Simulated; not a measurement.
**Two-dimensional B, first-principles data**

B:
```yaml
crystal:
  lattice:
    - [2.91652, 0.00000, 0.00000]
    - [0.00000, 5.05522, 0.00000]
    - [0.00000, 0.00000, 26.00000]
  atoms:
    - { symbol: B, position: [0.00000, 0.32793, 0.50000] }
    - { symbol: B, position: [0.00000, 0.67207, 0.50000] }
    - { symbol: B, position: [0.50000, 0.16229, 0.50000] }
    - { symbol: B, position: [0.50000, 0.50000, 0.50000] }
    - { symbol: B, position: [0.50000, 0.83771, 0.50000] }
```
Free-standing layer in the xy plane with vacuum along z and no interaction between images.

Method: r²SCAN+D4 in a plane-wave PAW code. Lattice and atoms are relaxed at this level; other levels are named.

Structure:

```yaml
In-plane lattice: a = 2.917 Å, b = 5.055 Å
distance_between_the_outermost_nuclei: 0.00 Å
```

Electronic structure:

```yaml
electronic_character: metallic
work_function: 4.94 eV
```

Phonons:

```yaml
highest_zone_centre_frequency: 1123 cm⁻¹
Dynamical stability at Γ: no clearly imaginary mode
```

Space group Pmmm (β12 borophene-type). The layer was typed in or built on a layer type; whether it exists free-standing was not checked. It is flat by the symmetry kept. Symmetry was held in the r²SCAN+D4 relaxation. As this level gives no gap, phonon frequencies hold no LO–TO term and depend on the k-mesh and smearing (Fermi–Dirac, 0.1 eV here).

Potentials: the later of the program's two PAW sets.
